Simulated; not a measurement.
**Computed scan of one atom of the cell: SnTe (rock salt)**

Relaxed SnTe (rock salt):

```
SnTe
1.0
    0.00000     3.20463     3.20463
    3.20463     0.00000     3.20463
    3.20463     3.20463     0.00000
Te Sn
1 1
Direct
  0.00000   0.00000   0.00000
  0.50000   0.50000   0.50000
```

In this cell atom 2 (Sn, nearest neighbour Te at 3.205 Å; its periodic images, 4.5 Å or more away, move with it) is moved by s along Cartesian z, unit vector (0.000, 0.000, 1.000); all other atoms and the cell stay fixed.

Calculation: PBE (plane waves to 420 eV, PAW, scalar-relativistic). k mesh 10×10×10 (Γ-centred), Fermi-Dirac smearing 0.05 eV. The energy includes the smearing's −TS. Stress and pressure are positive under compression. F∥ is the force on the atom along that direction. SnTe was relaxed with its symmetry unable to fall. Spin-orbit coupling is left out, though Te is heavy. The PAW data are the program's earlier set. ΔE is measured from the undisplaced structure.

```tsv
s (Å)	ΔE (meV/cell)	F∥ (eV/Å)	P (GPa)
-0.320	31.1	0.428	1.27
-0.256	10.9	0.218	0.79
-0.192	1.7	0.081	0.43
-0.128	-0.8	0.008	0.19
-0.064	-0.5	-0.012	0.06
0.000	0.0	0.000	0.01
0.064	-0.5	0.012	0.06
0.128	-0.8	-0.008	0.19
0.192	1.7	-0.081	0.43
0.256	10.9	-0.218	0.79
0.320	31.1	-0.428	1.27
```

Summary:

```
Quantity                                                      Value
------------------------------------  -----------------------------
Energy at s = 0.320 Å                                 31.1 meV/cell
Force along the line at s = -0.320 Å                     0.428 eV/Å
Symmetry of the curve                 even: the same for both signs
```

(A displaced cell: forces are minus the slopes of the energy, force constants its curvatures, and phonons follow from these.)
